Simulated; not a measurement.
Monolayer As (flat triangular-type, P6/mmm in the vacuum cell, 1 atoms) under equal strain ε along x and y, atoms relaxed, r²SCAN+D4 in a plane-wave PAW code. Strained cells keep size and symmetry, so buckling is not allowed; words on stability below refer to the unstrained layer.

| ε (%) | tension xx (N/m) |
|---|---|
| -4 | -4.94 |
| -2 | ? |
| 0 | 0.00 |
| 2 | 1.98 |
| 4 | 3.06 |

Question: Fit the shown tensions and predict the withheld one.

Answer: A parabola gives σ = 0.09 + 100.8ε + (-636)ε² N/m, whose slope estimates C11 + C12. At ε = -0.02 that is -2.18 N/m. The run itself gave -2.51 N/m.

The layer was typed in or built on a layer type; whether it exists free-standing was not checked. It is flat by the symmetry kept. Symmetry was held in the r²SCAN+D4 relaxation; its stability against distortions is not shown here.

Potentials: the later of the program's two PAW sets.
